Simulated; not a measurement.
The computed numbers are results of PBEsol, scalar-relativistic (no spin polarisation) in a plane-wave PAW code at 600 eV, 8×8×4 k-mesh, Gaussian smearing of 0.05 eV. The datasets are the program's generated set soft_2.

The calculation on XTe, where X is one element, gave:

```yaml
Space_group: P6_3/mmc (No. 194)
Conventional_cell: a = 4.415 Å, b = 4.415 Å, c = 8.636 Å, α = 90.00°, β = 90.00°, γ = 120.00°
Volume: 36.44 Å³/atom
Band_gap: zero (metallic)
Density_of_states_at_the_Fermi_level: 0.89 states/(eV·atom)
f_electrons_orthogonalised_atomic_orbitals: X 0.42
Formation_energy_from_the_elements_0_K_uncorrected: -1.42 eV/atom
Bulk_modulus_Birch–Murnaghan: 52 GPa
Pressure_derivative_B0′: 4.0
```

Sites: X on 2a, Te on 2c.

Which element is X?
A. Ac
B. Th
C. Fr
D. Ra

A. X is Ac, so the compound is AcTe.

The cell came from substitution into a structure type; whether the compound takes it is for experiment to say.

Spin–orbit coupling, which matters for such heavy elements, is left out.

Wall times with 4 atoms in the input, where recorded: PBEsol fixed-volume relaxation (3 runs), 16 to 17 s each; PBEsol single point, 26 s. They ran on 4 threads (processor not recorded). This isn't a like-for-like benchmark. The program was a development build.
